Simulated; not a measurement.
Screening note. When phonons scatter at every half wavelength, the thermal conductivity falls to a floor that sound speeds and atom density alone fix.

The yardstick is MgO. High-temperature limit of the Cahill–Pohl model. A layer 10 nm thick carries 1 GW/m².

Levels of theory: v_l, v_t, Young's modulus: PBE, elastic tensor, Hill average; volume per atom: PBE, relaxed cell; gap: PBE.

Runs started from generated or typed cells of the structure named: MgO. Spin–orbit coupling is left out unless named; it moves the gap of SrO, SrCl2 by under 0.05 eV.

| crystal | v_l (km/s) | v_t (km/s) | V (Å³/atom) | Young's modulus (GPa) | E_g (eV) |
|---|---|---|---|---|---|
| SrO (rock salt) | 5.68 | 3.35 | 17.53 | 136 | 3.33 |
| 4H-ZnS | 5.32 | 2.87 | 20.17 | 85.5 | 2.05 |
| MgO (rock salt), reference | 9.36 | 5.80 | 9.62 | 278 | 4.46 |
| SrCl2 (fluorite) | 4.12 | 2.09 | 29.09 | 35.1 | 5.24 |

Model: κ_min = k_B n^(2/3)(v_l + 2v_t)/2.48 = 0.5567 (v_l + 2v_t)/V^(2/3); drop = flux × thickness/κ_min; relative value = κ_min/κ_min,ref.

### Question
Compute κ_min, temperature drop and relative κ_min for 4H-ZnS, showing the steps.

### Answer

- κ_min = 0.5567 × (5.32 + 2 × 2.87)/20.17^(2/3) = 0.831 W/(m·K)
- temperature drop: 1 GW/m² × 10 nm/0.831 = 12 K
- relative κ_min: 0.831/2.580 = 0.32

### Question
Which order results for relative κ_min (lowest first)?

### Answer
The same steps for every row:

```tsv
crystal	κ_min (W/(m·K))	temperature drop (K)	κ_min (relative)
SrO (rock salt)	1.021	9.8	0.40
4H-ZnS	0.831	12	0.32
MgO (rock salt), reference	2.580	3.9	1.00
SrCl2 (fluorite)	0.489	20	0.19
```

By relative κ_min (lowest first): SrCl2 (0.19 ± 0.0084), 4H-ZnS (0.32 ± 0.014), SrO (0.40 ± 0.018), MgO (1.00 ± 0.044). The ± follows from allowances picked for this note (v_l 5 %, v_t 5 %, volume per atom 4 %), carried to first order and added in quadrature, each row's own inputs moving alone; ≈ joins neighbours closer than their two ± added in quadrature. On this figure 3 of 3 candidates do clearly better than the reference.

κ_min estimates the floor for disordered forms near or above the Debye temperature; it is no prediction for the crystal, which as a rule conducts more, and far more where bonds are stiff. Only crystals with gaps over 1.2 eV at this level were drawn, so that electrons carry little heat when undoped. Where several phases of a formula are at hand, those over 0.1 eV/atom above the lowest were not drawn (by r²SCAN where it compared them, else by the largest value; a layered or molecular lowest phase counts only with a dispersion term); other phases could lie lower still. Crystals of Pb, Bi, Tl or Hg, those whose gap spin–orbit coupling moves by over 0.3 eV, and those of Te, I or Sb with no such test at hand were not drawn. Rows were sampled with a lean to familiar crystals, related or not, whatever their agreement with measurement; tables with many equal figures were not kept. Limits of the draw: no hydrogen; for moduli and speeds, an anisotropy index under 2.5, no layered crystals; no unfamiliar magnets, and cubic perovskites only if shown or known to be stable. As a rule kept out of such tables: 4f compounds, open-shell compounds run without a Hubbard term, cells found unstable in the tests at hand, cells close to a higher symmetry, and runs set to a pressure or over 12 % in volume from the crystal's fullest run.
